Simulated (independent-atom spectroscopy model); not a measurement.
**Angle-resolved photoemission from 0.63 nm ZnSe on SiO₂**

Calculated: angle-resolved photoelectron peak ratio of a uniform film on a substrate, with effective attenuation lengths from TPP-2M inelastic mean free paths (nominal band gaps) corrected for elastic scattering by the single-scattering albedo, Dirac-Hartree-Slater cross sections, magic-angle geometry in the dipole approximation. Angles are from the surface normal. Film ZnSe (5.04 g/cm³) on SiO₂ (2.2 g/cm³), photon energy 9251.7 eV, peaks Se 2s (film) and Si 1s (substrate).

Attenuation lengths: 9.60 nm for the film peak in the film, 9.40 nm for the substrate peak in the film and 15.2 nm in the substrate.

The ratio is R = R∞·[1 − exp(−d/(L_f cos θ))]/exp(−d/(L_s cos θ)), with L_f and L_s the first two lengths and R∞ = 0.9529 the ratio of the bulk signals, which holds the third.

```tsv
emission angle (°)	film/substrate ratio
0	0.0647
10	0.0657
20	0.0690
30	0.0751
40	0.0854
45	0.0928
50	0.103
55	0.116
```
